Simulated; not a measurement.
## SrMnO₃, relaxation

Run with:

```bash
dft run input.yaml --threads 2 --pin off --max-ram 4096MiB --backend cpu --events-out ev --progress --plain --runs-dir out
```

The input file (plane waves):

```yaml
crystal:
  lattice:
    - [0.0, 3.81926236, 3.81926236]
    - [3.81926236, 0.0, 3.81926236]
    - [3.81926236, 3.81926236, 0.0]
  atoms:
    - { symbol: Mn, position: [0.0, 0.0, 0.0], spin: 3.0 }
    - { symbol: Mn, position: [0.5, 0.5, 0.5], spin: -3.0 }
    - { symbol: O, position: [0.75, 0.25, 0.25] }
    - { symbol: O, position: [0.25, 0.75, 0.75] }
    - { symbol: O, position: [0.25, 0.75, 0.25] }
    - { symbol: O, position: [0.75, 0.25, 0.75] }
    - { symbol: O, position: [0.25, 0.25, 0.75] }
    - { symbol: O, position: [0.75, 0.75, 0.25] }
    - { symbol: Sr, position: [0.25, 0.25, 0.25] }
    - { symbol: Sr, position: [0.75, 0.75, 0.75] }
kpoints:
  mp_grid: { grid: [5, 5, 5], shift: [0, 0, 0] }
magnetization:
  spin_polarized: true
scf:
  occupations: { method: gaussian, width: 0.0871 }
  lower_state_search: "off"
hamiltonian:
  pseudopotentials: { kind: paw }
  xc: r2scan
  hubbard:
    projectors: all-electron-ortho-atomic
    sites: [{ species: Mn, l: d, u_eff: 2.31 }]
basis:
  ecutwfc: 500
  fft_grid_basis: typed
relax:
  max_steps: 40
  cell: { p_target: 0.0 }
output:
  forces: true
  stress: true
  eigenvalues: true
  bader: true
  populations: true
  elf: true
  write_potential: true
  volumetric_format: npy
  dos:
    e_range: [-12, 8]
    de: 0.05
    projected: { site_lists: { Mn: [Mn], O: [O], Sr: [Sr] } }
  write_density: true
checkpoint:
  read: saved_state
```

Origin of the cell: a known structure type with other elements, at an estimated volume, so it need not be a known compound.

The saved state is a converged single point of the same cell, with its larger moments on Mn1 up, Mn2 down.

Steps («new basis» is an SCF on plane waves selected anew at the same cell):

```tsv
step	ΔF (meV/atom)	max force component (eV/Å)	P (GPa)	volume (Å³)	SCF iterations	step was
1	0.0	0.000	-2.63	111.42	10	accepted
2	-1.3	0.000	-0.71	110.23	7	accepted
3	-1.4	0.000	0.02	109.79	6	accepted
4	-1.3	0.000	0.02	109.79	8	new basis
```

Step 1, with forces in eV/Å:

```xyz
10
Lattice="0.000 3.819 3.819 3.819 0.000 3.819 3.819 3.819 0.000" Properties=species:S:1:pos:R:3:forces:R:3 pbc="T T T" step=1
Mn    0.000    0.000    0.000    0.000    0.000    0.000
Mn    3.819    3.819    3.819    0.000    0.000    0.000
O     1.910    3.819    3.819    0.000    0.000    0.000
O     5.729    3.819    3.819    0.000    0.000    0.000
O     3.819    1.910    3.819    0.000    0.000    0.000
O     3.819    5.729    3.819    0.000    0.000    0.000
O     3.819    3.819    1.910    0.000    0.000    0.000
O     3.819    3.819    5.729    0.000    0.000    0.000
Sr    1.910    1.910    1.910    0.000    0.000    0.000
Sr    5.729    5.729    5.729    0.000    0.000    0.000
```

Step 2, with forces in eV/Å:

```xyz
10
Lattice="0.000 3.806 3.806 3.806 0.000 3.806 3.806 3.806 0.000" Properties=species:S:1:pos:R:3:forces:R:3 pbc="T T T" step=2
Mn    0.000    0.000    0.000    0.000    0.000    0.000
Mn    3.806    3.806    3.806    0.000    0.000    0.000
O     1.903    3.806    3.806    0.000    0.000    0.000
O     5.708    3.806    3.806    0.000    0.000    0.000
O     3.806    1.903    3.806    0.000    0.000    0.000
O     3.806    5.708    3.806    0.000    0.000    0.000
O     3.806    3.806    1.903    0.000    0.000    0.000
O     3.806    3.806    5.708    0.000    0.000    0.000
Sr    1.903    1.903    1.903    0.000    0.000    0.000
Sr    5.708    5.708    5.708    0.000    0.000    0.000
```

Step 4, with forces in eV/Å:

```xyz
10
Lattice="0.000 3.801 3.801 3.801 0.000 3.801 3.801 3.801 0.000" Properties=species:S:1:pos:R:3:forces:R:3 pbc="T T T" step=4
Mn    0.000    0.000    0.000    0.000    0.000    0.000
Mn    3.801    3.801    3.801    0.000    0.000    0.000
O     1.900    3.801    3.801    0.000    0.000    0.000
O     5.701    3.801    3.801    0.000    0.000    0.000
O     3.801    1.900    3.801    0.000    0.000    0.000
O     3.801    5.701    3.801    0.000    0.000    0.000
O     3.801    3.801    1.900    0.000    0.000    0.000
O     3.801    3.801    5.701    0.000    0.000    0.000
Sr    1.900    1.900    1.900    0.000    0.000    0.000
Sr    5.701    5.701    5.701    0.000    0.000    0.000
```

```yaml
Free_energy_lowered_by: 1.3 meV/atom
Volume_change: -1.46 %
Final_pressure: 0.02 GPa
Relaxation_steps_listed: 4
Site_moments_at_the_end_small_spheres_which_read_low: Mn1 +2.6, Mn2 -2.6 μB
Total_moment: 0.00 μB
```

Caveats: the magnetic state was chosen at the start cell and may not be the lowest after relaxing; the relaxation held the start's symmetry, so the end may be a saddle point.

It ran for 150 s of wall time on 2 CPU thread(s) of a shared host, from a saved density.
